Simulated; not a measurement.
Na₂S:
```cif
data_Na2S
_chemical_formula_sum 'Na2 S1'
_space_group_name_H-M_alt 'P 1'
_space_group_IT_number 1
_cell_length_a 4.64429
_cell_length_b 4.64429
_cell_length_c 4.64429
_cell_angle_alpha 60.000
_cell_angle_beta 60.000
_cell_angle_gamma 60.000
loop_
_space_group_symop_operation_xyz
  'x, y, z'
loop_
_atom_site_label
_atom_site_type_symbol
_atom_site_fract_x
_atom_site_fract_y
_atom_site_fract_z
_atom_site_occupancy
Na1 Na 0.25000 0.25000 0.25000 1
Na2 Na 0.75000 0.75000 0.75000 1
S1 S 0.00000 0.00000 0.00000 1
```

This is the PBE-relaxed structure.

Question: All from PBE (plane waves, PAW), unless another level is named. Predict the hole effective mass, band 1 of 3 at the edge.

Answer: 2.8 along [100], 7.6 along [111] (mₑ).

Question: And the band gap?

Answer: 2.45 eV (direct).

Question: Next, the valence-band maximum?

Answer: at Γ.

Question: Give the weight of the valence-edge state by species (Voronoi cells).

Answer: S 86 %, Na 14 %.

Question: Predict the weight of the conduction-edge state by species (Voronoi cells).

Answer: Na 79 %, S 21 %.

Space group Fm-3m (anti-fluorite). The PBE relaxation kept the symmetry of its start.

Potentials: the later of the program's two PAW sets.
